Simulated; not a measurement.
Level of theory: DFT, PBEsol, scalar-relativistic, no spin polarisation; plane waves to 420 eV with PAW datasets, Γ-centred 6×6×6 mesh, 0.05 eV Gaussian smearing. The datasets are the program's generated set soft_2.

A compound X3Pb has these computed properties.

| Property | Result |
| --- | --- |
| Space group | Pm-3m (No. 221) |
| Conventional cell | a = 4.897 Å, b = 4.897 Å, c = 4.897 Å, α = 90.00°, β = 90.00°, γ = 90.00° |
| Volume | 29.35 Å³/atom |
| Band gap | zero (metallic) |
| Density of states at the Fermi level | 1.1 states/(eV·atom) |
| f electrons (orthogonalised atomic orbitals) | X 0.51 |
| Formation energy from the elements (0 K, uncorrected) | -0.18 eV/atom |
| Bulk modulus (Birch–Murnaghan) | 72 GPa |

Sites: X on 3c, Pb on 1a.

Q: Which element is X?
A. Ra
B. Ac
C. Pa
D. Th

A: D. X is Th, so the compound is Th3Pb.

This is a trial structure made by placing the elements on a prototype's sites, so it needn't be the stable form.

Spin–orbit coupling, which matters for such heavy elements, is left out.

Cost: 5 of the runs behind this (PBEsol single point; inputs of 4 atoms) needed 1.7 to 6 s of wall time each (median 1.8 s), on 4 threads (processor not recorded). The program was a development build.
